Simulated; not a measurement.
A starting guess for GaRu$_{3}$C:

```
CELL_PARAMETERS angstrom
      4.03240     0.00000     0.00000
      0.00000     4.03240     0.00000
      0.00000     0.00000     4.03240
ATOMIC_POSITIONS crystal
  Ga 0.00000 0.00000 0.00000
  Ru 0.00000 0.50000 0.50000
  Ru 0.50000 0.00000 0.50000
  Ru 0.50000 0.50000 0.00000
  C  0.50000 0.50000 0.50000
```

Problem. What pressure does plane-wave PAW r²SCAN find here?

Solution. -7.0 GPa.

Problem. Cell and atoms are relaxed under the start's symmetry. What changes?

Solution. The volume shrinks by 2.7 % and the energy changes by -8 meV/atom; space group Pm-3m. Structure at the end of this first relaxation, on a coarse k-mesh:
```
CELL_PARAMETERS angstrom
      3.99527     0.00000     0.00000
      0.00000     3.99527     0.00000
      0.00000     0.00000     3.99527
ATOMIC_POSITIONS crystal
  Ga 0.00000 0.00000 0.00000
  Ru 0.00000 0.50000 0.50000
  Ru 0.50000 0.00000 0.50000
  Ru 0.50000 0.50000 0.00000
  C  0.50000 0.50000 0.50000
```

The start of the workflow was typed in or built on a structure type; neither database checked (COD, Materials Project) lists it. Whether it is the stable phase at ambient conditions was not checked. The r²SCAN relaxation kept the symmetry of its start; its stability against distortions is not shown here. No spin polarisation was allowed.

Potentials: the later of the program's two PAW sets.
